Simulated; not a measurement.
Input file for the program:

Input:
```yaml
crystal:
  lattice:
    - [3.3283384334, 0.0, 0.0]
    - [-1.6641692167, 2.8824256357, 0.0]
    - [0.0, 0.0, 4.0978215041]
  atoms:
    - { symbol: Li, position: [0.3333333333, 0.6666666667, 0.75] }
    - { symbol: F, position: [0.6666666667, 0.3333333333, 0.75] }
    - { symbol: F, position: [0.3333333333, 0.6666666667, 0.25] }
    - { symbol: Li, position: [0.6666666667, 0.3333333333, 0.25] }
kpoints:
  mp_grid: { grid: [10, 10, 7] }
basis: { xc_grid: 2 }
hamiltonian:
  xc: pbe
  pseudopotentials: { kind: paw }
scf:
  occupations: { method: gaussian, width: 0.01 }
relax:
  f_tol: 0.01
  max_steps: 60
  cell: { stress_tol: 0.03 }
output: { eigenvalues: true }
```

Output (shortened):

```
Pseudopotential: Li, paw, valence charge 3
Pseudopotential: F, paw, valence charge 7
Functional definition: PBE
Crystal: 4 atoms, lattice volume = 39.313 Å³
Basis set: ecut = 420 eV, 769 PW (Γ), exchange–correlation on 48×48×60 points (8 copies of the dense FFT grid, shifted against one another)
Bands: 14, of which v1, the nominal top of the filled ones, is band 10 counted from 1 (9 counted from 0)
Symmetry: 24 space group operations
Space group: P63/mmc (ITA 194), of the structure as read, at distance tolerance 3.4e-5 Å
k-points: 56 of 700
SCF iter   1: F=—  HF=-2032.349794 eV  |F-HF|=—  |Δ(HF+E_count)|=         —  Δρ=7.42e-4  dr2=1.17e-4  ethr=1.77e-3  ⟨swp⟩=5.8  Hψ=3757  notcnv=0
preconditioner: auto → none
SCF iter   2: F=—  HF=-2032.349848 eV  |F-HF|=—  |Δ(HF+E_count)|=   5.44e-5  Δρ=6.86e-4  dr2=9.32e-5  ethr=5.83e-7  ⟨swp⟩=2.0  Hψ=1904  notcnv=0
SCF iter   3: F=—  HF=-2032.349198 eV  |F-HF|=—  |Δ(HF+E_count)|=   6.50e-4  Δρ=2.75e-4  dr2=1.08e-5  ethr=4.66e-7  ⟨swp⟩=2.0  Hψ=1322  notcnv=0
SCF iter   4: F=—  HF=-2032.349260 eV  |F-HF|=—  |Δ(HF+E_count)|=   6.16e-5  Δρ=2.09e-4  dr2=1.07e-5  ethr=5.38e-8  ⟨swp⟩=2.0  Hψ=1568  notcnv=0
SCF iter   5: F=—  HF=-2032.349258 eV  |F-HF|=—  |Δ(HF+E_count)|=   2.40e-6  Δρ=9.66e-5  dr2=2.30e-6  ethr=5.33e-8  ⟨swp⟩=2.0  Hψ=1098  notcnv=0
SCF iter   6: F=—  HF=-2032.349257 eV  |F-HF|=—  |Δ(HF+E_count)|=   5.91e-7  Δρ=2.66e-5  dr2=1.74e-7  ethr=1.15e-8  ⟨swp⟩=2.6  Hψ=1130  notcnv=0
SCF iter   7: F=-2032.349257 eV  HF=-2032.349257 eV  |F-HF|=3.51e-9  |Δ(HF+E_count)|=   4.55e-8  Δρ=4.29e-6  dr2=4.53e-9  ethr=5.00e-10  ⟨swp⟩=3.5  Hψ=2140  notcnv=0
SCF 1 converged in 7 iterations: F = -2032.349257 eV  dr2 = 4.53e-9
relax step   1: F+E_penalty+E_count = -2032.34925691 eV  Δ(F+E_penalty+E_count) = +0.000e0 eV  max|allowed force component| = 1.480e-16 eV/Å  Δτ_max = 0.0000 Å  P = +0.006 GPa  Ω = 39.313 Å³  (7 SCF iters, dr2 threshold 1.00e-7 eV, accepted)
Crystal: 4 atoms, lattice volume = 39.313 Å³
iter 1 solved again at ethr=1.67e-7 eV; its pass at ethr=3.10e-3 eV (dr2=3.34e-5 eV) is discarded
SCF iter   1: F=—  HF=-2032.349909 eV  |F-HF|=—  |Δ(HF+E_count)|=         —  Δρ=2.27e-5  dr2=1.18e-7  ethr=1.67e-7  ⟨swp⟩=2.2  Hψ=5578  notcnv=0
preconditioner: auto → none
SCF iter   2: F=—  HF=-2032.349257 eV  |F-HF|=—  |Δ(HF+E_count)|=   6.52e-4  Δρ=2.48e-5  dr2=1.46e-7  ethr=5.91e-10  ⟨swp⟩=2.3  Hψ=1471  notcnv=0
SCF iter   3: F=—  HF=-2032.349257 eV  |F-HF|=—  |Δ(HF+E_count)|=   3.42e-8  Δρ=8.49e-6  dr2=1.67e-8  ethr=5.91e-10  ⟨swp⟩=2.3  Hψ=1116  notcnv=0
SCF iter   4: F=—  HF=-2032.349257 eV  |F-HF|=—  |Δ(HF+E_count)|=   1.32e-9  Δρ=4.55e-6  dr2=4.42e-9  ethr=8.33e-11  ⟨swp⟩=2.0  Hψ=1095  notcnv=0
SCF iter   5: F=—  HF=-2032.349257 eV  |F-HF|=—  |Δ(HF+E_count)|=   3.32e-9  Δρ=1.45e-6  dr2=4.52e-10  ethr=2.21e-11  ⟨swp⟩=2.8  Hψ=1373  notcnv=0
SCF iter   6: F=—  HF=-2032.349257 eV  |F-HF|=—  |Δ(HF+E_count)|=  3.35e-10  Δρ=6.06e-7  dr2=7.99e-11  ethr=2.26e-12  ⟨swp⟩=2.1  Hψ=1346  notcnv=0
SCF iter   7: F=—  HF=-2032.349257 eV  |F-HF|=—  |Δ(HF+E_count)|=  5.25e-11  Δρ=2.69e-7  dr2=1.58e-11  ethr=1.00e-12  ⟨swp⟩=1.0  Hψ=784  notcnv=0
SCF iter   8: F=-2032.349257 eV  HF=-2032.349257 eV  |F-HF|=6.82e-13  |Δ(HF+E_count)|=  1.00e-11  Δρ=1.02e-7  dr2=2.26e-12  ethr=1.00e-12  ⟨swp⟩=4.0  Hψ=2688  notcnv=0
SCF 2 converged in 8 iterations: F = -2032.349257 eV  dr2 = 2.26e-12
relax step   2: F+E_penalty+E_count = -2032.34925691 eV  Δ(F+E_penalty+E_count) = -2.407e-9 eV  max|allowed force component| = 1.434e-16 eV/Å  Δτ_max = 0.0000 Å  P = +0.007 GPa  Ω = 39.313 Å³  stress off target by 2.65e-2 GPa  SCF on the basis re-selected at …
basis re-selected at this cell: Δ(F+E_penalty+E_count) = -2.407e-9 eV, ΔP = +0.000 GPa vs the last step
the relaxation is at rest under the 24 symmetry operations that the run kept from its start: a minimum is not shown …
SCF converged after 8 iterations
Free energy (F): -2032.349257 eV
Harris-Foulkes:  -2032.349257 eV  (|F-HF|=6.82e-13)
Internal energy: -2032.349257 eV  (E = F + TS)
E sigma→0 (E₀):  -2032.349257 eV
Fermi energy:    3.398054 eV
--- Per-component energies (eV) ---
  E_band       = -263.181594
  E_kinetic    = 460.331860
  E_local      = -1469.816468  (includes V_loc(G=0)·N_el)
  E_nonlocal   = 80.724191
  E_hartree    = 529.318310
  E_xc         = -183.278836
  E_vxc        = -235.023268  (∫ρ·V_xc dr)
  E_paw        = -443.542499  (= ΣΔE_a)
  E_vpaw       = -158.038711  (= ΣTr[D̂ρ^β])
  E_aug_tail   = 0.004131  (compensation charges beyond the density's cutoff)
  E_ewald      = -1006.089946
  E_smearing   =  0.000000  (= −TS)
  E_closure    =  0.000000  (closes the sum)
  Σ components = -2032.349257   (vs F -2032.349257, Δ=0.00e0)
  [band-id]    e_kinetic+e_local+e_nonlocal+2·e_hartree+e_vxc+e_vpaw+e_augmentation_tail = -263.181646   (vs E_band -263.181594, Δ=-5.21e-5)
--- Forces (eV/Å), atoms counted from 1 ---
  atom   1  Li     0.00000000     0.00000000     0.00000000
  atom   2  F      0.00000000     0.00000000     0.00000000
  atom   3  F      0.00000000     0.00000000     0.00000000
  atom   4  Li     0.00000000     0.00000000     0.00000000
  max |Σ_I F_I| component: 1.85e-17 eV/Å
--- Stress (GPa, compression-positive) ---
        0.023165       0.000000       0.000000
        0.000000       0.023165       0.000000
        0.000000       0.000000      -0.026461
  P = ⅓ Tr σ = 0.0066 GPa (0.066 kbar)
--- Band table (eV; the first three rows and the last of 56) ---
  k-point 0: bands = ["-41.3001", "-41.2359", "-20.1638", "-19.5790", "-3.0596", "-1.5492", "-1.5492", "-0.8348", "-0.8348", "-0.3699", "7.1660", "13.8575", "15.4849", "16.0500"]
  k-point 1: bands = ["-41.2968", "-41.2390", "-20.1407", "-19.6147", "-2.9164", "-1.5129", "-1.5129", "-0.8685", "-0.8685", "-0.4949", "7.3878", "13.0053", "16.0215", "16.0215"]
  k-point 2: bands = ["-41.2875", "-41.2475", "-20.0732", "-19.7106", "-2.5215", "-1.4116", "-1.4116", "-0.9647", "-0.9647", "-0.8478", "8.0239", "11.6173", "16.0030", "16.0030"]
  k-point 55: bands = ["-41.2565", "-41.2547", "-19.8912", "-19.8752", "-2.3187", "-2.2619", "-2.1108", "-1.8290", "-0.5825", "-0.5170", "11.1348", "11.7417", "13.0403", "13.2346"]
--- Relaxed structure (1 steps of the walk, 1 accepted, 1 SCFs on fresh bases) ---
  F+E_penalty+E_count = -2032.34925691 eV   max|allowed force component| = 1.434e-16 eV/Å   (the final SCF, on the basis selected at the relaxed cell)
  cell:  # Å, volume = 39.3132 Å³
    - [3.3283384333904733, 0.0, 0.0]
    - [-1.6641692166952367, 2.8824256357082505, 0.0]
    - [0.0, 0.0, 4.0978215041]
  atoms:
    - { symbol: Li, position: [0.3333333333333333, 0.6666666666666666, 0.7499999999999999] }
    - { symbol: F, position: [0.6666666666666667, 0.3333333333333333, 0.7499999999999999] }
    - { symbol: F, position: [0.3333333333333333, 0.6666666666666666, 0.25] }
    - { symbol: Li, position: [0.6666666666666667, 0.3333333333333333, 0.25] }
```

Cost: roughly 5 core-seconds on shared cores.

Space group P6_3/mmc. The start of the workflow was typed in or built on a structure type; neither database checked (COD, Materials Project) lists it. It is not the phase usual at ambient conditions (space group No. 225). The PBE relaxation kept the symmetry of its start; whether a distortion lowers the energy is not shown.

Potentials: the later of the program's two PAW sets.

The program is a plane-wave DFT code.
